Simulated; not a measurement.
With PBE (plane waves, PAW), KNbO3 in the trigonal phase (R3m; K on 3a, Nb on 3a, O on 9b) relaxes to a = 5.737 Å, c = 7.064 Å. K has 12 nearest neighbours from 2.78 Å (cuboctahedral). Its formation energy from the elements is -2.51 eV/atom, with no fitted shifts.

It is gapped at this level: 2.49 eV (indirect).

This is a known low-temperature phase of the composition, computed here at zero pressure and temperature. The cell was relaxed with PBE under the symmetry of its start; whether a distortion lowers the energy is not shown. No spin polarisation was allowed. The references are the lowest solids computed at this level, not always the standard phases (solids in place of the gases). Scalar-relativistic: spin–orbit coupling is off unless named, which matters more the heavier the elements.

Potentials: the later of the program's two PAW sets.
